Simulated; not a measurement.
# MgCuO, settings compared

The input file (plane waves):

```yaml
crystal:
  lattice:
    - [3.417167, 0.0, 0.0]
    - [0.0, 3.417167, 0.0]
    - [0.0, 0.0, 5.671624]
  atoms:
    - { symbol: Mg, position: [0.0, 0.5, 0.2077] }
    - { symbol: Mg, position: [0.5, 0.0, 0.7923] }
    - { symbol: Cu, position: [0.0, 0.5, 0.6524] }
    - { symbol: Cu, position: [0.5, 0.0, 0.3476] }
    - { symbol: O, position: [0.0, 0.0, 0.0] }
    - { symbol: O, position: [0.5, 0.5, 0.0] }
  symmetry: { tolerance: 0.0003 }
kpoints:
  mp_grid: { grid: [5, 5, 3], shift: [0, 0, 0] }
magnetization:
  spin_polarized: false
scf:
  occupations: { method: gaussian, width: 0.0819 }
hamiltonian:
  pseudopotentials: { kind: paw }
  xc: r2scan
total_charge: 1
basis:
  ecutwfc: 500
output:
  forces: true
  stress: true
  eigenvalues: true
```

Launch command:

```bash
dft run input.yaml --threads 1 --pin off --max-ram 2560MiB --backend cpu --events-out ev --progress --plain --runs-dir out
```

Origin of the cell: a known structure type with other elements, at an estimated volume, so it need not be a known compound.

Output of this run (shortened):

```
SCF iter   1: F=—  HF=-18265.523597 eV  Δρ=1.93e-1  dr2=1.68e1  dr2_τ=2.80e-2  defer=1
SCF iter   2: F=—  HF=-18262.766836 eV  Δρ=8.84e-2  dr2=3.46e0  dr2_τ=3.36e-1  defer=26
SCF iter   3: F=—  HF=-18261.967803 eV  Δρ=4.88e-2  dr2=1.21e0  dr2_τ=1.43e-2  defer=31
SCF iter   4: F=—  HF=-18261.851882 eV  Δρ=3.59e-2  dr2=4.25e-1  dr2_τ=3.61e-3  defer=29
SCF iter   5: F=—  HF=-18261.867177 eV  Δρ=2.11e-2  dr2=1.65e-1  dr2_τ=3.08e-3  defer=33
[… 2 lines left out …]
SCF iter   8: F=—  HF=-18261.877360 eV  Δρ=1.57e-3  dr2=1.92e-3  dr2_τ=1.18e-5  defer=31
SCF iter   9: F=—  HF=-18261.877213 eV  Δρ=8.36e-4  dr2=4.53e-4  dr2_τ=2.69e-6  defer=31
SCF iter  10: F=—  HF=-18261.877151 eV  Δρ=1.06e-4  dr2=6.79e-6  dr2_τ=3.12e-7  defer=31
SCF iter  11: F=—  HF=-18261.877149 eV  Δρ=2.02e-5  dr2=2.72e-7  dr2_τ=6.47e-9  defer=31
SCF iter  12: F=-18261.877149 eV  HF=-18261.877149 eV  Δρ=6.61e-6  dr2=2.55e-8  dr2_τ=8.52e-10
SCF 1 converged in 12 iterations: F = -18261.877149 eV  dr2 = 2.55e-8
SCF converged after 12 iterations
Free energy (F): -18261.877149 eV
Harris-Foulkes:  -18261.877149 eV  (|F-HF|=1.43e-8)
Internal energy: -18261.866972 eV  (E = F + TS)
E sigma→0 (E₀):  -18261.872061 eV
Entropy (-TS):   -0.010177 eV (-1.696 meV/atom)
Fermi energy:    10.678975 eV
--- Per-component energies (eV) ---
  E_band       = -1548.909275
  E_kinetic    = 1095.008490
  E_local      = -12506.266342  (includes V_loc(G=0)·N_el)
  E_nonlocal   = 1090.877947
  E_hartree    = 5213.645992
  E_xc         = -358.022773
  E_vxc        = -524.205944  (∫ρ·V_xc dr)
  E_paw        = -4281.212290  (= ΣΔE_a)
  E_vpaw       = -1167.474894  (= ΣTr[D̂ρ^β])
  E_aug_tail   = 0.002176  (compensation charges beyond the density's cutoff)
  E_vtau       = 35.869606  (kinetic-family band-sum trace: ∫τ·v_τ [+ j·A + Jᵃ·Aᵃ] dr)
  E_ewald      = -8515.181659
  E_core_change = -0.718514  (= ΣΔE_core)
  E_smearing   = -0.010177  (= −TS)
  E_deformation_potential = 18.444945  (in the stress; not in F)
  Σ components = -18261.877149   (vs F -18261.877149, Δ=0.00e0)
--- Forces (eV/Å), atoms counted from 1 ---
  atom   1  Mg     0.000000     0.000000    -3.145041
  atom   2  Mg     0.000000     0.000000     3.145041
  atom   3  Cu     0.000000     0.000000    -0.243453
  atom   4  Cu     0.000000     0.000000     0.243453
  atom   5  O     -0.000000     0.000000     0.000000
  atom   6  O     -0.000000     0.000000     0.000000
  max |Σ_I F_I| component: 4.34e-19 eV/Å
--- Stress (GPa, compression-positive) ---
       25.519287       0.000000       0.000000
        0.000000      25.519287       0.000000
        0.000000       0.000000      -7.737682
  P = ⅓ Tr σ = 14.4336 GPa (144.336 kbar)
```

The same input was run again with these changes:

1. `hamiltonian.xc` r2scan → revpbe; `scf.mixing.algorithm` default → msr1; `scf.mixing.beta` default → 0.7; `scf.mixing.ndim` default → 8
2. `basis.xc_grid` default → 4; `scf.mixing.preconditioner` default → ldos; `basis.ecutrho_ratio` default → 12
3. `scf.occupations.width` 0.0819 → default; `scf.occupations.method` gaussian → tetrahedron
4. `hamiltonian.xc` r2scan → b3-lyp; `scf.max_iter` default → 50

```csv
run,end,SCF iterations,P (GPa),max force component (eV/Å),moment (μB),ΔE(σ→0) (meV/atom)
base,converged,12,–,3.145,–,0
1,converged,12,–,2.662,–,–
2,converged,12,–,3.145,–,-0.02
3,converged,14,–,3.075,–,-2.87
4,input refused,0,–,–,–,–
```

Energies are compared only where functional, datasets, charge and starting cell are the same.

Caveats of the base run: charged cell with a uniform background, whose pressure depends on convention; no moments, though an odd count or open d shells may carry them; the k mesh is coarse if the cell is a metal.

Run 3: forces and stress under tetrahedra may miss the slope of the energy.

The base run ran for 5.1 s on 1 thread of Intel(R) Xeon(R) Platinum 8559C (Emerald Rapids), with other jobs on the host, peak memory 0.6 GiB, from the program's own first density.
